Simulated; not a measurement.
Si$_{2}$Ni:
```cif
data_NiSi2
_chemical_formula_sum 'Ni1 Si2'
_space_group_name_H-M_alt 'P 1'
_space_group_IT_number 1
_cell_length_a 2.84715
_cell_length_b 2.84715
_cell_length_c 5.29187
_cell_angle_alpha 90.000
_cell_angle_beta 90.000
_cell_angle_gamma 120.000
loop_
_space_group_symop_operation_xyz
  'x, y, z'
loop_
_atom_site_label
_atom_site_type_symbol
_atom_site_fract_x
_atom_site_fract_y
_atom_site_fract_z
_atom_site_occupancy
Ni1 Ni 0.00000 0.00000 0.00000 1
Si1 Si 0.33333 0.66667 0.31554 1
Si2 Si 0.66667 0.33333 0.68446 1
```

This is the PBEsol-relaxed structure.

All from PBEsol in a plane-wave PAW code, unless another level is named. Predict the electronic character.

metallic (no gap).

Next, the density of states at the Fermi level?

0.28 states/eV per atom (mean over ±0.08 eV).

And the formation energy from the elements (no fitted shifts)?

-0.23 eV/atom.

Space group P-3m1. The start of the workflow was typed in or built on a structure type; neither database checked (COD, Materials Project) lists it. It is not the phase usual at ambient conditions (space group No. 225). The PBEsol relaxation kept the symmetry of its start; whether a distortion lowers the energy is not shown. The workflow began spin-polarised and lost its moments. The volume moved by -27 % from the start of the relaxation. The references are the lowest solids computed at this level, not always the standard phases.

Potentials: the earlier of the program's two PAW sets. The files were generated under PBE; for other functionals the program regenerates the frozen cores, and for LDA and PBEsol the local potential too.
